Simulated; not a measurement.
RuO$_{2}$:
```
CELL_PARAMETERS angstrom
      4.46662     0.00000     0.00000
      0.00000     4.46662     0.00000
      0.00000     0.00000     3.09313
ATOMIC_POSITIONS crystal
  Ru 0.50000 0.50000 0.50000
  Ru 0.00000 0.00000 0.00000
  O  0.80613 0.19387 0.50000
  O  0.19387 0.80613 0.50000
  O  0.30613 0.30613 0.00000
  O  0.69387 0.69387 0.00000
```

Relaxed with PBEsol. Special points in fractions of this cell's reciprocal vectors: Γ (0.000, 0.000, 0.000); X (0.000, 0.500, 0.000); M (0.500, 0.500, 0.000); Z (0.000, 0.000, 0.500); R (0.000, 0.500, 0.500); A (0.500, 0.500, 0.500).

Task: List the band energies nearest the Fermi level at these points for DFT-PBEsol with PAW potentials.

Result: In eV from the Fermi level; about four levels below and three above (degenerate sets whole), none deeper than 8.9 eV; points with the same levels are listed once.

```json
[
 {"k": "Γ", "below": "-1.46 -1.38 -1.38 -0.89", "above": "1.60 1.82 4.66 4.66"},
 {"k": "X", "below": "-0.48 -0.48 -0.32 -0.32", "above": "0.39 0.39 4.09 4.09"},
 {"k": "M", "below": "-1.44 -1.44 -1.34 -1.34", "above": "0.85 0.85 3.64 3.64"},
 {"k": "Z", "below": "-0.64 -0.64 -0.02 -0.02", "above": "0.92 0.92 3.16 3.16"},
 {"k": "R", "below": "-1.76 -1.76 -0.57 -0.57", "above": "1.17 1.17 2.05 2.05"},
 {"k": "A", "below": "-0.56 -0.56 -0.53 -0.53", "above": "0.22 0.22 3.13 3.13"}
]
```

Space group P4_2/mnm (rutile). Symmetry was held in the PBEsol relaxation; of distortions, only those at the zone centre were tested. No spin polarisation was allowed. Scalar-relativistic: spin–orbit coupling is off unless named, which matters more the heavier the elements.

Potentials: the earlier of the program's two PAW sets. The files were generated under PBE; for other functionals the program regenerates the frozen cores, and for LDA and PBEsol the local potential too.
